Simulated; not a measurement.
Yb:
Space group Fm-3m (No. 225); a = b = c = 5.199 Å, α = β = γ = 90.00°

```tsv
atom	site	symmetry	x	y	z
Yb	4a	m-3m	0.0000	0.0000	0.0000
```
(The calculation used a cell of 1 atom; values per cell refer to that cell.)

A property workflow with DFT-r²SCAN with PAW potentials, all on one shared machine, so costs are rough. They are CPU times relative to one bare SCF run on the 14×14×14 mesh, and much of their spread comes from the meshes listed.

```
step                                      k-mesh, cutoff  relative cost
--------------------------------------  ----------------  -------------
first relaxation (coarse mesh)          10×10×10, 500 eV              ?
final relaxation                        14×14×14, 500 eV              3
SCF and bands with spin–orbit coupling  10×10×10, 500 eV              ?
elastic tensor (finite strains)         28×28×28, 500 eV            100
Bader charges                           14×14×14, 500 eV            0.9
six volumes for the equation of state   14×14×14, 500 eV              6
```

Task: Estimate the withheld costs.

Result: 
- SCF and bands with spin–orbit coupling, relative cost: 6
- first relaxation (coarse mesh), relative cost: 10

The cell was relaxed with r²SCAN under the symmetry of its start. The workflow began spin-polarised and lost its moments. The 4f shell is in the valence. No Hubbard U is applied. As this level gives no gap, shear constants depend on the k-mesh and smearing (Fermi–Dirac, 0.1 eV here). Spin–orbit coupling is left out wherever it is not named.

Potentials: the later of the program's two PAW sets.
